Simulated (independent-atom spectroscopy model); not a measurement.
**Ion backscattering of MgTe₂**

Material: MgTe₂, density 5.355 g/cm³ (from a cell in the Crystallography Open Database). Calculated for a thin film: kinematic factor at the mean atomic weight, Rutherford cross section in the laboratory frame with L'Ecuyer screening, area = atoms × cross section. Energy loss, isotope splitting and nuclear resonances are left out, resolution is ideal, and atoms about as light as the ion give no peak.

Input settings:

```yaml
task: "rbs"
elements: ["Mg", "Te"]
counts: [1, 2]
density: 5.355   # g/cm^3
ion: "He"
ion_energy: 2.3   # MeV
scattering_angle: 170   # deg
```

Conditions: 2.3 MeV ⁴He ions, scattering angle 170°.

| energy (keV) | assignment | relative intensity | kinematic factor | cross section (b/sr) |
| --- | --- | --- | --- | --- |
| 1189 | Mg | 2.5 | 0.5170 | 0.136 |
| 2031 | Te | 100.0 | 0.8829 | 2.66 |
